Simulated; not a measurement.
Values for one crystal, relaxed and computed with DFT-r²SCAN with PAW potentials; other levels are named.

* **Volume per atom**: 18.68 Å³
* **Band gap**: 0.57 eV (direct)
* **Conduction-band minimum**: at Γ
* **Formation energy from the elements (no fitted shifts)**: -0.72 eV/atom
* **Valence-band maximum**: at Γ

**Question.** Pick the material that matches.
(A) NaCuSe, P4/nmm (Na on 2c, Cu on 2b, Se on 2c)
(B) TlBr, CsCl type
(C) ZnO, rock salt
(D) LuN, rock salt

**Answer.** A, NaCuSe, P4/nmm (Na on 2c, Cu on 2b, Se on 2c)

The workflow started from a Materials Project entry (that database holds measured and hypothetical structures alike); the Crystallography Open Database files this formula in space group No. 129, but the cells were not matched. Whether it is the stable phase at ambient conditions was not checked. The r²SCAN relaxation kept the symmetry of its start; whether a distortion lowers the energy is not shown. The run is not spin-polarised. The references are the lowest solids computed at this level, not always the standard phases. Scalar-relativistic: spin–orbit coupling is off unless named, which matters more the heavier the elements.

Potentials: the later of the program's two PAW sets.
